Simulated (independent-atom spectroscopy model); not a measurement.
Model calculation of the refractive index n = 1 − δ + i β from Henke atomic scattering factors, independent atoms; the tables cover 30 eV to 30 keV.

The intended calculation: YIn, density 6.117 g/cm³, photon energy 17479.3 eV.

Q: This was typed. What does the program do?

```yaml
formula: YIn
density: 6.117   # g/cm3
photon_energy: 60000   # eV
```

A: It refuses the input: photon energy outside the tables. The typed 60000 eV is above 30 keV. The sound input gives δ = 3.443e-06 and β = 1.996e-07.
